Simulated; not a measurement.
Here is the system:

MgSe:
```yaml
crystal:
  lattice:
    - [0.00000, 2.97346, 2.97346]
    - [2.97346, 0.00000, 2.97346]
    - [2.97346, 2.97346, 0.00000]
  atoms:
    - { symbol: Se, position: [0.75000, 0.75000, 0.75000] }
    - { symbol: Mg, position: [0.00000, 0.00000, 0.00000] }
```

This is the r²SCAN-relaxed structure.

Question: All from the unnamed program at the r²SCAN level (PAW), unless another level is named. Predict the Bader charges.

Answer: Se -1.65, Mg +1.65 e.

Space group F-43m (zinc blende). The cell is a constructed one: a structure type filled with these elements; the Crystallography Open Database copy checked does not list it. COD files the formula under space group No. 225, so this cell is another polymorph or a model. Its standing as an ambient phase is unchecked. The r²SCAN relaxation kept the symmetry of its start; its stability against distortions is not shown here.

Potentials: the later of the program's two PAW sets.
